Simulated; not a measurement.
Monolayer Y$_{2}$F$_{2}$N (M2XT2 MXene (fcc sites)-type, P-3m1 in the vacuum cell, 5 atoms) under equal strain ε along x and y, atoms relaxed, DFT-PBE with PAW potentials. Strained cells keep size and symmetry, so buckling is not allowed; words on stability below refer to the unstrained layer.

| ε (%) | tension xx (N/m) |
|---|---|
| -4 | ? |
| -2 | -3.89 |
| 0 | -0.01 |
| 2 | 3.36 |
| 4 | 6.23 |

Task: Fit the shown tensions and predict the withheld one.

Result: A parabola gives σ = -0.01 + 181.3ε + (-631)ε² N/m, whose slope estimates C11 + C12. At ε = -0.04 that is -8.27 N/m. The run itself gave -8.35 N/m.

The layer was typed in or built on a layer type; whether it exists free-standing was not checked. The PBE relaxation kept the symmetry of its start; whether a distortion lowers the energy is not shown. The workflow began spin-polarised and lost its moments.

Potentials: the later of the program's two PAW sets.
